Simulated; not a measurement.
Input:

Input:
```yaml
crystal:
  lattice:
    - [0.0, 2.4869231441, 2.4869231441]
    - [2.4869231441, 0.0, 2.4869231441]
    - [2.4869231441, 2.4869231441, 0.0]
  atoms:
    - { symbol: Gd, position: [0.0, 0.0, 0.0], spin: 7.15 }
    - { symbol: N, position: [0.5, 0.5, 0.5], spin: -0.15 }
kpoints:
  mp_grid: { grid: [14, 14, 14] }
hamiltonian:
  xc: r2scan
  pseudopotentials: { kind: paw }
magnetization: { spin_polarized: true }
scf:
  occupations: { method: gaussian, width: 0.05 }
checkpoint: { read: metal.run }
output: { bader: true, populations: true }
```

Output (shortened):

```
Gd: projections on atomic orbitals take those of the free atom [Kr 4d10] 4f7 5s2 5p6 5d1 6s2, of charge +0.00 (hamiltonian.pseudopotentials.projection_atoms) …
Pseudopotential: Gd, paw, valence charge 18
Pseudopotential: N, paw, valence charge 5
Functional definition: r2SCAN
Crystal: 2 atoms, lattice volume = 30.762 Å³
Basis set: ecut = 500 eV, 749 PW (Γ), exchange–correlation on 108×108×108 points (64 copies of the dense FFT grid, shifted against one another)
Bands: 20, of which v1, the nominal top of the filled ones, is band 12 counted from 1 (11 counted from 0)
Symmetry: 48 space group operations
Space group: Fm-3m (ITA 225), of the structure as read, at distance tolerance 3.1e-5 Å
k-points: 104 of 2744
Stability of the state it starts from, as read at its close in the collinear treatment (another_mixer)
Starting moments: Σ|m| = 7.3 μB on 2 of 2 sites; this step starts from the density that it was given
iter 1 solved again at ethr=2.25e-8 eV; its pass at ethr=3.10e-3 eV (dr2=5.18e-6 eV) is discarded
SCF iter   1: F=—  HF=-9734.607850 eV  |F-HF|=—  |Δ(HF+E_count)|=         —  Δρ=3.95e-7 (↑3.95e-7 ↓2.07e-7)  dr2=5.60e-11  dr2_τ=4.20e-12  dr2_m=1.91e-11  M=7.000 μB ∫|m|=7.279 μB  β_m=1.20  ethr=2.25e-8  ⟨swp⟩=3.3  Hψ=30073  notcnv=0
preconditioner: auto → Kerker (q_TF=auto, 2.599 Å⁻¹)
spin=Collinear: Kerker preconditioning applied to the charge; magnetization (m = ρ↑ − ρ↓) channel mixes plain (no charge-response kernel on spin).
SCF iter   2: F=-9734.607850 eV  HF=-9734.607850 eV  |F-HF|=1.82e-12  |Δ(HF+E_count)|=   6.16e-9  Δρ=1.64e-7 (↑1.29e-7 ↓1.64e-7)  dr2=2.10e-11  dr2_τ=1.64e-12  dr2_m=1.81e-12  M=7.000 μB ∫|m|=7.279 μB  ethr=1.00e-12  ⟨swp⟩=6.2  Hψ=14856  notcnv=0
SCF 1 converged in 2 iterations: F = -9734.607850 eV  dr2 = 2.10e-11
Stability not checked (another_mixer)
SCF converged after 2 iterations
Magnetization: 7.0000 μB (15.0000 up, 8.0000 down)
Absolute magnetization: 7.2789 μB (∫|ρ↑−ρ↓|, with the PAW one-centre terms)
Spin contamination: 0.0298 ħ² per cell (⟨S²⟩ above its minimum at these occupations)
Per-site moments (μB) at R_I (Å): [(6.927634469652269, 1.02585579694125), (-0.13721648182446752, 1.02585579694125)]
Free energy (F): -9734.607850 eV
Harris-Foulkes:  -9734.607850 eV  (|F-HF|=1.82e-12)
Internal energy: -9734.607778 eV  (E = F + TS)
E sigma→0 (E₀):  -9734.607814 eV
Entropy (-TS):   -0.000072 eV (-0.036 meV/atom)
Fermi energy:    14.647265 eV
--- Per-component energies (eV) ---
  E_band       = 58.510084
  E_kinetic    = 536.321960
  E_local      = -1888.921142  (includes V_loc(G=0)·N_el)
  E_nonlocal   = 327.839298
  E_hartree    = 773.743710
  E_xc         = -288.093604
  E_vxc        = -371.133014  (∫ρ·V_xc dr)
  E_paw        = -6595.643623  (= ΣΔE_a)
  E_vpaw       = -113.161992  (= ΣTr[D̂ρ^β])
  E_aug_tail   = 0.000017  (compensation charges beyond the density's cutoff)
  E_vtau       = 20.077555  (kinetic-family band-sum trace: ∫τ·v_τ [+ j·A + Jᵃ·Aᵃ] dr)
  E_ewald      = -2600.164155
  E_core_change = 0.309761  (= ΣΔE_core)
  E_smearing   = -0.000072  (= −TS)
  E_closure    = 0.000000  (closes the sum)
  Σ components = -9734.607850   (vs F -9734.607850, Δ=0.00e0)
  [band-id]    e_kinetic+e_local+e_nonlocal+2·e_hartree+e_vxc+e_vpaw+e_augmentation_tail+e_vtau = 58.510102   (vs E_band 58.510084, Δ=1.79e-5)
--- Band table (eV; the first three rows and the last of 208) ---
  k-point 0 ↑: bands = ["-30.8027", "-7.1798", "-7.1798", "-7.1798", "0.7000", "10.5817", "10.5817", "10.5817", "10.7686", "10.9848", "10.9848", "10.9848", "14.8061", "14.8061", "14.8061", "17.2712", "17.2712", "17.2712", "18.4112", "19.4264"]
  k-point 1 ↑: bands = ["-30.7981", "-7.2477", "-7.1842", "-7.1842", "0.7923", "10.5707", "10.5893", "10.5893", "10.7729", "10.9769", "10.9769", "10.9851", "14.4112", "14.5641", "14.5641", "17.3749", "17.4198", "17.4198", "18.7588", "19.7413"]
  k-point 2 ↑: bands = ["-30.7851", "-7.4308", "-7.1965", "-7.1965", "1.0456", "10.5392", "10.6130", "10.6130", "10.7853", "10.9559", "10.9559", "10.9859", "13.5807", "14.0116", "14.0116", "17.5728", "17.8148", "17.8148", "19.5928", "20.5428"]
  k-point 103 ↓: bands = ["-27.0191", "-5.4188", "-5.2647", "-5.1745", "1.5122", "12.0882", "13.2043", "13.2155", "17.1720", "17.6253", "17.9400", "17.9613", "18.0356", "18.0807", "18.1754", "19.2449", "20.3144", "22.8714", "23.9597", "24.8745"]
--- Löwdin populations: 2 sites ---
  site symbol       q [e]    m [muB]
     0     Gd     17.2277     7.1473
     1      N      5.7292    -0.1496
  spilling = 0.001878 (of n_electrons = 23.000000)
--- Bader charges: 2 sites ---
  site symbol  charge [e]  shift [e]    m [muB]
     0     Gd      1.8449     0.0009     7.0717
     1      N     -1.8450     0.0009    -0.0717
  shift: an alarm, by how much a part of what the PAW files miss would move the charge. Where it is large, compare
  with a run on PAW files of another source; a small one proves nothing
  estimated error of the sums over rays = 5.2e-4 e
```

Cost: roughly 15 core-seconds on shared cores.

The r²SCAN relaxation kept the symmetry of its start. Spin order of the final state: ferromagnetic, chosen from 3 collinear starts compared on coarse meshes (ties went to the first, and starts can fall back to one state), not a proven ground state. Caveat: open 4f shells can settle in a state that is not the lowest. Other orbital occupations within this spin state were not tried. No Hubbard U is applied. A small band overlap can be real or an error of a semilocal functional. Spin–orbit coupling is left out wherever it is not named.

Potentials: the later of the program's two PAW sets.

The program is a plane-wave DFT code.
